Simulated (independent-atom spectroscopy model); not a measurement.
**Electron mean free paths of LaSi₂Ni₂**

Material: LaSi₂Ni₂, density 6.356 g/cm³ (from a cell in the Crystallography Open Database). Calculated: TPP-2M for λ, Dirac partial waves of free atoms for elastic scattering, and the effective attenuation length L = λ(1 − 0.738 ω), ω being the single-scattering albedo. The TPP-2M gap parameter is set to 0, which shortens the paths if the solid is an insulator. Both formulas are extrapolated above 2 keV.

TPP-2M valence count per formula unit: 37; free-electron plasmon energy 25.0 eV.

| energy (eV) | inelastic λ (nm) | elastic (nm) | transport (nm) | albedo | attenuation length (nm) |
| --- | --- | --- | --- | --- | --- |
| 100 | 0.485 | 0.253 | 0.757 | 0.390 | 0.345 |
| 200 | 0.628 | 0.345 | 1.06 | 0.371 | 0.456 |
| 500 | 1.09 | 0.549 | 2.36 | 0.317 | 0.839 |
| 700 | 1.39 | 0.661 | 3.43 | 0.288 | 1.09 |
| 1200 | 2.07 | 0.903 | 6.68 | 0.237 | 1.71 |
| 1380 | 2.31 | 0.980 | 8.00 | 0.224 | 1.93 |
| 1400 | 2.33 | 0.989 | 8.15 | 0.223 | 1.95 |
| 5310 | 6.83 | 2.32 | 54.7 | 0.111 | 6.27 |
